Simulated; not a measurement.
## Si2Ag2Mo, settings compared

Run with:

```bash
dft run input.yaml --threads 1 --pin off --max-ram 2560MiB --backend cpu --events-out ev --progress --plain --runs-dir out
```

The input file (plane waves):

```yaml
crystal:
  lattice:
    - [0.0, 4.263984, 0.0]
    - [4.263984, 0.0, 0.0]
    - [2.131992, 2.131992, -4.885279]
  atoms:
    - { symbol: Si, position: [0.375, 0.375, 0.25] }
    - { symbol: Si, position: [0.625, 0.625, 0.75] }
    - { symbol: Mo, position: [0.0, 0.0, 0.0] }
    - { symbol: Ag, position: [0.75, 0.25, 0.5] }
    - { symbol: Ag, position: [0.25, 0.75, 0.5] }
  symmetry: { tolerance: 0.0003 }
kpoints:
  mp_grid: { grid: [5, 5, 5], shift: [0, 0, 0] }
magnetization:
  spin_polarized: false
scf:
  occupations: { method: fermi_dirac }
hamiltonian:
  pseudopotentials: { kind: paw }
  xc: pbe
basis:
  ecutwfc: 420
output:
  forces: true
  stress: true
  eigenvalues: true
  write_density: true
  write_potential: true
  elf: true
  volumetric_format: npy
relax:
  max_steps: 40
  cell: {}
```

Origin of the cell: a known structure type with other elements, at an estimated volume, so it need not be a known compound.

The smearing width isn't typed, so it takes its default of 0.1 eV.

Output of this run (shortened):

```
Pseudopotentials: kind: paw
Pseudopotential: Si, paw, valence charge 4, recommended cutoff 420 eV (normal), Si.paw
Pseudopotential: Mo, paw, valence charge 14, recommended cutoff 420 eV (normal), Mo.paw
Pseudopotential: Ag, paw, valence charge 19, recommended cutoff 420 eV (normal), Ag.paw
Functional definition: PBE
  exchange = pbe_x(kappa = kappa, mu = beta*pi^2/3)
  correlation = pbe_c(beta = beta)
Crystal: 5 atoms, lattice volume = 88.822 Å³
Basis set: ecut = 420 eV, 1745 PW (Γ), exchange–correlation on 60×60×80 points (8 copies of the dense FFT grid, shifted against one another)
Bands: 36, of which v1, the nominal top of the filled ones, is band 30 counted from 1 (29 counted from 0)
Symmetry: 16 space group operations
Space group: I4/mmm (ITA 139), of the structure as read, at distance tolerance 1.3e-3 Å
[… 7 lines left out …]
Initial density: superposition of atomic densities (neutral atoms: chi_scale 0, normalization atom), corrected by the library's trained network
Functional: x = pbe(κ = 0.804, μ = 0.219515), c = pbe(β = 0.066725)
SCF iter   1: F=—  HF=-21404.767566 eV  Δρ=7.95e-3  dr2=8.31e-2
SCF iter   2: F=—  HF=-21404.761677 eV  Δρ=3.69e-3  dr2=1.85e-2
SCF iter   3: F=—  HF=-21404.760174 eV  Δρ=7.51e-4  dr2=7.44e-4
SCF iter   4: F=—  HF=-21404.760138 eV  Δρ=2.05e-4  dr2=3.89e-5
SCF iter   5: F=—  HF=-21404.760126 eV  Δρ=6.38e-5  dr2=3.16e-6
SCF iter   6: F=—  HF=-21404.760126 eV  Δρ=1.83e-5  dr2=2.16e-7
SCF iter   7: F=-21404.760126 eV  HF=-21404.760126 eV  Δρ=4.15e-6  dr2=1.28e-8
relax step   1: F+E_penalty+E_count = -21404.760126 eV  Δ(F+E_penalty+E_count) = +0.000e0 eV  max|allowed force component| = 2.695e0 eV/Å  Δτ_max = 0.0000 Å  P = -3.661 GPa  Ω = 88.822 Å³  (7 […]
relax step   2: F+E_penalty+E_count = -21405.582158 eV  Δ(F+E_penalty+E_count) = -8.220e-1 eV  max|allowed force component| = 7.250e-1 eV/Å  Δτ_max = 0.1550 Å  P = +0.112 GPa  Ω = 83.439 Å³ […]
relax step   3: F+E_penalty+E_count = -21405.932920 eV  Δ(F+E_penalty+E_count) = -3.508e-1 eV  max|allowed force component| = 1.183e0 eV/Å  Δτ_max = 0.0912 Å  P = +1.501 GPa  Ω = 81.677 Å³  e […]
relax step   4: F+E_penalty+E_count = -21406.221203 eV  Δ(F+E_penalty+E_count) = -2.883e-1 eV  max|allowed force component| = 5.425e-1 eV/Å  Δτ_max = 0.0016 Å  P = +3.240 GPa  Ω = 79.927 Å³ […]
relax step   5: F+E_penalty+E_count = -21406.365380 eV  Δ(F+E_penalty+E_count) = -1.442e-1 eV  max|allowed force component| = 3.340e-1 eV/Å  Δτ_max = 0.0437 Å  P = -1.004 GPa  Ω = 82.119 Å³ […]
[… 4 lines left out …]
relax step  10: F+E_penalty+E_count = -21406.469613 eV  Δ(F+E_penalty+E_count) = -4.338e-2 eV  max|allowed force component| = 1.039e-2 eV/Å  Δτ_max = 0.0000 Å  P = +0.879 GPa  Ω = 81.248 Å³  stress off target by 2.53e0 GPa […]
relax step  11: F+E_penalty+E_count = -21406.484246 eV  Δ(F+E_penalty+E_count) = -1.463e-2 eV  max|allowed force component| = 1.260e-2 eV/Å  Δτ_max = 0.0070 Å  P = +0.380 GPa  Ω = 81.686 Å³ […]
relax step  12: F+E_penalty+E_count = -21406.489521 eV  Δ(F+E_penalty+E_count) = -5.275e-3 eV  max|allowed force component| = 1.438e-2 eV/Å  Δτ_max = 0.0057 Å  P = +0.204 GPa  Ω = 81.981 Å³ […]
relax step  13: F+E_penalty+E_count = -21406.489983 eV  Δ(F+E_penalty+E_count) = -4.617e-4 eV  max|allowed force component| = 2.883e-3 eV/Å  Δτ_max = 0.0019 Å  P = -0.022 GPa  Ω = 82.209 Å³ […]
relax step  14: F+E_penalty+E_count = -21406.490238 eV  Δ(F+E_penalty+E_count) = -2.553e-4 eV  max|allowed force component| = 2.636e-3 eV/Å  Δτ_max = 0.0000 Å  P = -0.021 GPa  Ω = 82.209 Å³  stress off target by 3.39e-2 GPa […]
SCF 14 converged in 6 iterations: F = -21406.490238 eV  dr2 = 4.66e-12
basis re-selected at this cell: Δ(F+E_penalty+E_count) = -2.553e-4 eV, ΔP = +0.001 GPa vs the last step (what re-selecting the basis moved, of the pressure what is left beyond the Pulay corre […]
SCF converged after 6 iterations
Free energy (F): -21406.490238 eV
Harris-Foulkes:  -21406.490238 eV  (|F-HF|=7.28e-12)
Internal energy: -21406.391300 eV  (E = F + TS)
E sigma→0 (E₀):  -21406.440769 eV
Entropy (-TS):   -0.098939 eV (-19.788 meV/atom)
Fermi energy:    15.353391 eV
--- Per-component energies (eV) ---
  E_band       = -654.757621
  E_kinetic    = 1576.153574
  E_local      = -7617.844596  (includes V_loc(G=0)·N_el)
  E_nonlocal   = 352.515122
  E_hartree    = 3397.983919
  E_xc         = -663.916675
  E_vxc        = -792.986509  (∫ρ·V_xc dr)
  E_paw        = -12028.919011  (= ΣΔE_a)
  E_vpaw       = -968.563593  (= ΣTr[D̂ρ^β])
  E_aug_tail   = 0.000684  (compensation charges beyond the density's cutoff)
  E_ewald      = -6422.364317
  E_smearing   = -0.098939  (= −TS)
  Σ components = -21406.490238   (vs F -21406.490238, Δ=0.00e0)
--- Forces (eV/Å), atoms counted from 1 ---
  atom   1  Si     0.000000     0.000000    -0.002636
  atom   2  Si     0.000000     0.000000     0.002636
  atom   3  Mo     0.000000    -0.000000     0.000000
  atom   4  Ag     0.000000     0.000000     0.000000
  atom   5  Ag     0.000000     0.000000     0.000000
  max |Σ_I F_I| component: 1.04e-17 eV/Å
--- Stress (GPa, compression-positive) ---
       -0.014271       0.000000       0.000000
        0.000000      -0.014271       0.000000
        0.000000       0.000000      -0.033930
  P = ⅓ Tr σ = -0.0208 GPa (-0.208 kbar)
--- Relaxed structure (12 steps of the walk, 12 accepted, 2 SCFs on fresh bases) ---
  F+E_penalty+E_count = -21406.490238 eV   max|allowed force component| = 2.636e-3 eV/Å   (the final SCF, on the basis selected at the relaxed cell)
  cell:  # Å, volume = 82.2090 Å³
    - [0.0, 3.651382, 0.0]
    - [3.651382, 0.0, 0.0]
    - [1.825691, 1.825691, -6.166021]
  atoms:
    - { symbol: Si, position: [0.407257, 0.407257, 0.185486] }
    - { symbol: Si, position: [0.592743, 0.592743, 0.814514] }
    - { symbol: Mo, position: [-4.172e-19, -4.172e-19, 8.344e-19] }
    - { symbol: Ag, position: [0.750000, 0.250000, 0.500000] }
    - { symbol: Ag, position: [0.250000, 0.750000, 0.500000] }
```

The same input was run again with these changes:

1. `basis.ecutrho_ratio` default → 4; `hamiltonian.hubbard` default → { sites: [{ species: Ag, l: d, u_eff: 6.0 }], double_counting: amf }
2. `basis.xc_grid` default → 3; `scf.lower_state_search` default → light; `scf.occupations.method` fermi_dirac → cold; `scf.occupations.width` default → 0.1
3. `accuracy` default → medium; `scf.n_extra_bands` default → 16; `kpoints.mp_grid.grid` [5, 5, 5] → [2, 2, 2]
4. `hamiltonian.hubbard` default → { sites: [{ species: Mo, l: d, u_eff: 20.0 }] }; `scf.max_iter` default → 100

| run | end | SCF iterations | volume (Å³/atom) | max force component (eV/Å) | gap on mesh (eV) | moment (μB) | ΔE(σ→0) (meV/atom) |
| --- | --- | --- | --- | --- | --- | --- | --- |
| base | converged | 88 | 16.44 | 0.003 | none | – | 0 |
| 1 | converged | 106 | 16.44 | 0.000 | none | – | – |
| 2 | converged | 105 | 16.44 | 0.003 | none | – | -0.75 |
| 3 | converged | 77 | 16.28 | 0.000 | none | – | 30.07 |
| 4 | converged | 67 | 19.89 | 0.000 | none | – | – |

Energies are compared only where functional, datasets, charge and starting cell are the same.

Not properties of the system: run 3 (too coarse or loose: `kpoints.mp_grid.grid` = [2, 2, 2]), run 4 (an enormous U).

Caveats of the base run: no moments, though an odd count or open d shells may carry them; the k mesh is coarse if the cell is a metal; the relaxation held the start's symmetry, so the end may be a saddle point.

The base run took 53 s on 1 thread of Arm Neoverse V1, on a shared host, peak memory 0.36 GiB, from the program's own first density.
